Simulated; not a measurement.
Relaxed-ion elastic tensor of V2SiN in space group P6_3/mmc (No. 194; V on 4f, Si on 2d, N on 2a) in GPa (Voigt order), DFT-PBEsol with PAW potentials; density 5.49 g/cm³, 10.88 Å³ per atom.

```csv
,1,2,3,4,5,6
1,314,144,182,0.0,0.0,0.0
2,144,314,182,0.0,0.0,0.0
3,182,182,371,0.0,0.0,0.0
4,0.0,0.0,0.0,152,0.0,0.0
5,0.0,0.0,0.0,0.0,152,0.0
6,0.0,0.0,0.0,0.0,0.0,85.2
```

Q: Is the crystal mechanically stable?

A: Yes: the smallest eigenvalue of C is 85.2 GPa.

Q: Work out the Voigt, Reuss and Hill averages.

A: K_V = 224, K_R = 220, K_H = 222; G_V = 111, G_R = 101, G_H = 106 GPa.

Q: Give Young's modulus, Poisson's ratio, Pugh's ratio and the universal anisotropy index.

A: E = 9KG/(3K + G) = 274 GPa; ν = 0.29; K/G = 2.09 (ductile by the Pugh limit of 1.75); A_U = 5G_V/G_R + K_V/K_R − 6 = 0.51.

Q: Estimate the sound speeds and the Debye temperature.

A: v_l = √((K + 4G/3)/ρ) = 8130 m/s, v_t = √(G/ρ) = 4390 m/s, mean 4900 m/s; Θ = (h/k)(3n/4πV)^(1/3) v_m = 658 K.

Q: How much does each axis shrink under pressure?

A: Linear compressibilities β_i = Σ_j S_ij (j = 1 to 3): x 1.8, y 1.8, z 0.91 per TPa.

The start of the workflow was typed in or built on a structure type; neither database checked (COD, Materials Project) lists it. Its standing as an ambient phase is unchecked. Symmetry was held in the PBEsol relaxation; its stability against distortions is not shown here. The workflow began spin-polarised and lost its moments. As this level gives no gap, shear constants depend on the k-mesh and smearing (Fermi–Dirac, 0.1 eV here). On the denser mesh and wider smearing of the elastic run this cell carries a stress of 0.4 GPa.

Potentials: the earlier of the program's two PAW sets. The files were generated under PBE; for other functionals the program regenerates the frozen cores, and for LDA and PBEsol the local potential too.
